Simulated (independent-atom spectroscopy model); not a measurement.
## Photoelectron survey of TaNiTe₅

Material: TaNiTe₅, density 7.481 g/cm³ (from a DFT-relaxed cell). Peak areas are calculated for a homogeneous solid (computed cross sections, dipole angular factors, TPP-2M paths, tabulated binding energies of the elements, no chemical shifts). The TPP-2M gap parameter is set to 0, which shortens the paths if the solid is an insulator. Listed are full shells bound by more than 14 eV, with kinetic energy above 150 eV and area above 1 % of the strongest (a doublet is listed only if both partners pass the cuts on binding and kinetic energy, and then whole if its stronger partner passes 1 %); Auger lines and the 2s levels of N, O and F are left out, and shallow levels are bands in real solids.

Conditions: photon energy 1486.7 eV, 60° between source and analyser.

```
binding energy (eV)  assignment  relative intensity
               21.6    Ta 4f7/2                 7.6
               23.5    Ta 4f5/2                 6.0
               32.7    Ta 5p3/2                 1.2
               40.4    Te 4d5/2                17.1
               41.9    Te 4d3/2                11.9
               42.2    Ta 5p1/2                0.57
               66.2    Ni 3p3/2                 2.3
               68.0    Ni 3p1/2                 1.2
              103.3       Te 4p                24.5
              110.8       Ni 3s                 1.4
              169.4       Te 4s                 7.0
              226.4    Ta 4d5/2                13.3
              237.9    Ta 4d3/2                 9.2
              400.9    Ta 4p3/2                 6.6
              463.4    Ta 4p1/2                 2.6
              563.4       Ta 4s                 2.2
              573.0    Te 3d5/2               100.0
              583.4    Te 3d3/2                68.6
              820.8    Te 3p3/2                47.2
              852.7    Ni 2p3/2                12.4
              870.0    Ni 2p1/2                 6.3
              870.8    Te 3p1/2                21.4
             1006.0       Te 3s                13.3
             1008.6       Ni 2s                 3.9
```

Problem. How do the shares of the listed intensity compare with the atomic fractions?

Solution. Te: 80.2 % of the intensity, 71.4 % of the atoms; Ta: 12.7 % of the intensity, 14.3 % of the atoms; Ni: 7.1 % of the intensity, 14.3 % of the atoms. Subshell cross sections and mean free paths differ from peak to peak.
